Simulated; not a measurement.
An input:

Input:
```yaml
crystal:
  lattice:
    - [2.2142798418, 0.0, 0.0]
    - [-1.1071399209, 1.9176225941, 0.0]
    - [0.0, 0.0, 3.4998620458]
  atoms:
    - { symbol: Be, position: [0.3333333333, 0.6666666667, 0.75] }
    - { symbol: Be, position: [0.6666666667, 0.3333333333, 0.25] }
kpoints:
  mp_grid: { grid: [21, 21, 12] }
  band_path:
    path:
      - [[0.0, 0.0, 0.0], [0.5, 0.0, 0.0], [0.3333333333, 0.3333333333, 0.0], [0.0, 0.0, 0.0], [0.0, 0.0, 0.5], [0.5, 0.0, 0.5], [0.3333333333, 0.3333333333, 0.5], [0.0, 0.0, 0.5]]  # Γ-M-K-Γ-A-L-H-A
      - [[0.5, 0.0, 0.5], [0.5, 0.0, 0.0]]  # L-M
      - [[0.3333333333, 0.3333333333, 0.5], [0.3333333333, 0.3333333333, 0.0]]  # H-K
    npoints: 12
basis: { xc_grid: 2 }
hamiltonian:
  xc: pbe
  dispersion: d3bj
  pseudopotentials: { kind: paw }
scf:
  n_extra_bands: 8
  convergence: { dr2_threshold: 0.0000000001 }
  occupations: { method: gaussian, width: 0.1 }
checkpoint: { write: metal.run }
output:
  forces: true
  stress: true
  eigenvalues: true
  cutoff_correction: 700 eV
  dos:
    e_range: [-15.0, 12.0]
    de: 0.05
    nscf_kmesh: { grid: [32, 32, 18] }
    projected: { site_lists: { cell: [Be] } }
```

### Question
How many symmetry operations and irreducible k-points will the run report?

### Answer
24 operations, 336 of 5292 k-points.

### Question
With a cutoff of 420 eV, how many plane waves at Γ?

### Answer
299.

It took around 8 core-seconds (rough) on shared server cores.

Space group P6_3/mmc (hcp (Mg type)). The cell was relaxed with PBE+D3(BJ) under the symmetry of its start. The pairwise dispersion correction was not fitted to metals.

Potentials: the later of the program's two PAW sets.

The program is a plane-wave DFT code.
